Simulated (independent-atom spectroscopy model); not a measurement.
Simulated ion backscattering from a thin film (Rutherford cross sections with L'Ecuyer screening, mean atomic weights, no energy loss or resonances); ideal resolution, and atoms about as light as the ion give no peak. Conditions: 2 MeV ⁴He ions, scattering angle 170°.

**Question.** Which composition gives this spectrum?

```
energy (keV)  relative intensity
         427                 2.0
        1525                20.4
        1799               100.0
```

In this model the signal per atom, relative to the largest, is 0.00493 for the peak at 427, 0.204 for the peak at 1525, 1.00 for the peak at 1799.

A. SmNi₂B₂
B. Sm₂NiB₁₀
C. SmNiB₄
D. Sm₂Ni₃B₃

**Answer.** C. Assignments: 427 B, 1525 Ni, 1799 Sm. Intensity over signal per atom gives B 2.0/0.00493 ≈ 400, Ni 20.4/0.204 ≈ 100, Sm 100.0/1.00 ≈ 100, in the ratio 4 : 1 : 1.
